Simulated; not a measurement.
All numbers below come from DFT PBE, scalar-relativistic, plane waves, PAW. Settings: cutoff 420 eV, Γ-centred meshes spaced at most about 0.3 Å⁻¹ (2π included), Gaussian smearing. No spin polarisation.

The zero of energy is the elements' standard structures at the same level; no fitted shifts are applied.

Temperature and zero-point effects are left out. Weakly bound directions are ill-defined at this level, which has no dispersion term (Pd3PtS8 P-3m1, PdS2 Pbca, PtS2 P-3m1). These runs have no spin–orbit coupling, which can matter for Pt. Kohn–Sham gaps at this level usually fall short of measured ones. The reference form of S is held partly by dispersion forces, which this level lacks.

The competitors are the elements and 9 reference phases of this chemical system (from databases or known types, among them Pd16S7, Pd3S, Pd4S, PdPt, PdPt3, PdS, PdS2, PtS), relaxed at the same level; other known phases may be missing.

Question: Propose a crystal containing Pd, Pt and S that lies within 0.1 eV/atom of the hull of database phases or under it, with a gap near 1.0 eV.

Answer: Pd₃PtS₈, space group P-3m1 (No. 164), at -0.231 eV/atom against the elements, with a gap of 0.97 eV on its mesh. Around Pd lie 6 S at 2.40 Å; around Pt lie 6 S at 2.40 Å; around S on a site of symmetry m lie 1 Pt at 2.40 Å and 2 Pd at 2.40 Å; S on a site of symmetry 3m has 3 Pd at 2.40 Å.

```
CELL_PARAMETERS angstrom
7.12253 0.00000 0.00000
-3.56127 6.16829 0.00000
0.00000 0.00000 6.41348
ATOMIC_POSITIONS crystal
Pd 0.50000 0.50000 0.00000
Pd 0.50000 0.00000 0.00000
Pd 0.00000 0.50000 0.00000
Pt 0.00000 0.00000 0.00000
S 0.83369 0.66738 0.80721
S 0.83369 0.16631 0.80721
S 0.33333 0.66667 0.80717
S 0.33263 0.16631 0.80721
S 0.66738 0.83369 0.19279
S 0.66667 0.33333 0.19283
S 0.16631 0.83369 0.19279
S 0.16631 0.33263 0.19279
```

The lowest competing mixture:

```json
{"phase": "PdS2", "space group": "Pbca (No. 61)", "source": "Materials Project", "share of atoms": "0.7500", "ΔE_f (eV/atom)": "-0.289"}
{"phase": "PtS2", "space group": "P-3m1 (No. 164)", "source": "COD", "share of atoms": "0.2500", "ΔE_f (eV/atom)": "-0.374"}
```

The candidate lies 79 meV/atom above it (80 meV/atom from unrounded values). The candidate matches no cell in the subsets of the Crystallography Open Database and the Materials Project at hand. It is metastable at best. Whether it is a true minimum wasn't tested by phonons. Other answers may fit too; this one was computed.
